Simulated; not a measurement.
# Structure relaxation, NiO

The start is a generated trial cell of NiO in the AFLOW prototype AB_tP2_123_a_d (L1_0, as in CuAu). A full variable-cell relaxation at zero pressure is run with PBE (plane waves to 420 eV, PAW, scalar-relativistic). The first steps use a coarse 9×9×7 k-mesh.

Input geometry:
```
CELL_PARAMETERS angstrom
      2.50352     0.00000     0.00000
      0.00000     2.50352     0.00000
      0.00000     0.00000     3.28140
ATOMIC_POSITIONS crystal
  Ni 0.50000 0.50000 0.50000
  O  0.00000 0.00000 0.00000
```
Spin-polarised start, with parallel moments on Ni.

What symmetry does the relaxed structure have?

The space group goes from P4/mmm (No. 123) to Pm-3m (No. 221); the end is CsCl type, with 2 atoms in the primitive magnetic cell.

How does the volume per atom move from start to end?

-13.2 %, from 10.28 to 8.92 Å³/atom.

How do the shortest distances between atoms change?

The closest pairs of elements (up to four, under 3.6 Å), start → end: Ni–O 2.41 → 2.26 Å; Ni–Ni 2.50 → 2.61 Å; O–O 2.50 → 2.61 Å.

Give the final cell and atomic positions.


Space group Pm-3m (No. 221); a = b = c = 2.613 Å, α = β = γ = 90.00°

```csv
atom,site,symmetry,x,y,z
Ni,1b,m-3m,0.5000,0.5000,0.5000
O,1a,m-3m,0.0000,0.0000,0.0000
```

Final values are on a 18×18×18 k-mesh of the relaxed cell. Spin state reached: ferromagnetic (net 0.98 μB/atom), from parallel starting moments; other spin orders were not run from this start. Real NiO is an antiferromagnetic insulator. No Hubbard U is applied. A magnetic insulating state can be missed without it.

The run could not lose the symmetry of its start: the end is stationary, and may be a saddle point rather than a minimum.

All atoms sit on sites fixed by symmetry, so only the cell could relax.

The relaxed structure here is a generated cell of NiO: the first start was made by placing the elements on the sites of a structure type, and the end was not matched to a known phase here, so it may be hypothetical. Known forms of NiO include space group No. 225.
